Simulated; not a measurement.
MgF$_{2}$:
```yaml
crystal:
  lattice:
    - [4.95397, 0.00000, 0.00000]
    - [0.00000, 4.95397, 0.00000]
    - [0.00000, 0.00000, 4.95397]
  atoms:
    - { symbol: Mg, position: [0.00000, 0.50000, 0.50000] }
    - { symbol: Mg, position: [0.50000, 0.50000, 0.00000] }
    - { symbol: Mg, position: [0.50000, 0.00000, 0.50000] }
    - { symbol: Mg, position: [0.00000, 0.00000, 0.00000] }
    - { symbol: F, position: [0.34011, 0.15989, 0.84011] }
    - { symbol: F, position: [0.65989, 0.84011, 0.15989] }
    - { symbol: F, position: [0.15989, 0.84011, 0.34011] }
    - { symbol: F, position: [0.84011, 0.15989, 0.65989] }
    - { symbol: F, position: [0.84011, 0.34011, 0.15989] }
    - { symbol: F, position: [0.15989, 0.65989, 0.84011] }
    - { symbol: F, position: [0.65989, 0.65989, 0.65989] }
    - { symbol: F, position: [0.34011, 0.34011, 0.34011] }
```

x, y and z are the axes in which the lattice vectors are written.

Problem. Give the high-frequency dielectric tensor and the Born effective charge tensors of the independent atoms from DFPT, the unnamed program at the PBEsol level (PAW).

Solution. 
ε∞:
```
2.15  0.00  0.00
0.00  2.15  0.00
0.00  0.00  2.15
```
Z* of atom 1 (Mg), rows: field, columns: displacement, in e:
```
 2.07   0.03  -0.01
 0.01   2.07   0.03
-0.03   0.01   2.07
```
Z* of atom 5 (F), rows: field, columns: displacement, in e:
```
-1.04  -0.07   0.08
-0.08  -1.04  -0.07
 0.07  -0.08  -1.04
```

Space group Pa-3. The workflow started from a Materials Project entry (that database holds measured and hypothetical structures alike); the Crystallography Open Database copy checked does not list it. It is not the phase usual at ambient conditions (space group No. 136). The PBEsol relaxation kept the symmetry of its start; whether a distortion lowers the energy is not shown.

Potentials: the later of the program's two PAW sets.
